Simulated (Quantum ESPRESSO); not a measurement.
```yaml
crystal:
  lattice:
    - [6.13598, 0.00000, 0.00000]
    - [0.00000, 5.56128, 0.00000]
    - [0.00000, 0.00000, 5.04399]
  atoms:
    - { symbol: Tl, position: [0.25607, 0.51101, 0.25000] }
    - { symbol: Tl, position: [0.74393, 0.48899, 0.75000] }
    - { symbol: Tl, position: [0.25607, 0.98899, 0.75000] }
    - { symbol: Tl, position: [0.74393, 0.01101, 0.25000] }
    - { symbol: F, position: [0.86288, 0.57920, 0.25000] }
    - { symbol: F, position: [0.13712, 0.42080, 0.75000] }
    - { symbol: F, position: [0.86288, 0.92080, 0.75000] }
    - { symbol: F, position: [0.13712, 0.07920, 0.25000] }
```
The geometry is a computed Materials Project entry, not a measured one. It is TlF in Pbcm; whether this form has been observed was not checked. Stability against distortions was not tested. Forces on the atoms reach 0.14 eV/Å at this level.

A lattice sum over point charges, one formal value an element (Tl +1, F -1), with no Sternheimer factor, costs far less than a self-consistent run. Taken along the main axis of each site's self-consistent tensor, it gives:

| site | V along that axis, point charges (a.u.) |
|---|---|
| Tl (atoms 1, 2, 3, 4) | -0.004 |
| F (atoms 5, 6, 7, 8) | 0.011 |

How do the values of a PBE PAW density (pw.x of a modified build of Quantum ESPRESSO, JTH datasets) with the all-electron reconstruction of Petrilli and co-workers compare?


```csv
site,"Vzz, PAW (a.u.)",PAW over point charges
Tl,-1.269,350
F,0.202,18
```
  Cores are frozen. Against all-electron runs on small test molecules, this scheme's |Vzz| missed by −6 to +4 % (−29 % in KF) on F. Tl had no test against all-electron runs. Spin–orbit coupling is left out, a limit on Tl.
